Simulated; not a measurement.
GdP$_{2}$Ru$_{2}$ in space group I4/mmm (No. 139; Gd on 2a, P on 4e, Ru on 4d), plane-wave PAW r²SCAN, all energies at zero smearing, with the estimated change up to a 700 eV cutoff added, with one set of potentials and settings (totals compare only within such a set). Cell of 5 atoms (1 Gd, 2 P, 2 Ru): -22651.537 eV.

| element | reference phase | E (eV/atom) |
|---|---|---|
| Gd | P6_3/mmc, 2 atoms in the cell, spin-polarised | -9346.2400 |
| P | Cmce, 4 atoms in the cell | -759.1646 |
| Ru | P6_3/mmc, 2 atoms in the cell | -5890.7039 |

Formation energy per atom, worked out: (-22651.537 − 1×(-9346.2400) − 2×(-759.1646) − 2×(-5890.7039))/5 = -1.112 eV/atom (-107 kJ per mol of atoms), at 0 K, without zero-point energy or fitted corrections.

The workflow started from a Materials Project entry (that database holds measured and hypothetical structures alike); the Crystallography Open Database copy checked does not list it. Whether it is the stable phase at ambient conditions was not checked. The r²SCAN relaxation kept the symmetry of its start; its stability against distortions is not shown here. Magnetic state: ferromagnetic, the only order run, not a proven ground state. The 4f shell is in the valence, and the state reached may lie above the lowest one. Other orbital occupations within this spin state were not tried. No Hubbard U is applied. The references are the lowest solids computed at this level, not always the standard phases. Spin–orbit coupling is left out wherever it is not named.

Potentials: the later of the program's two PAW sets.
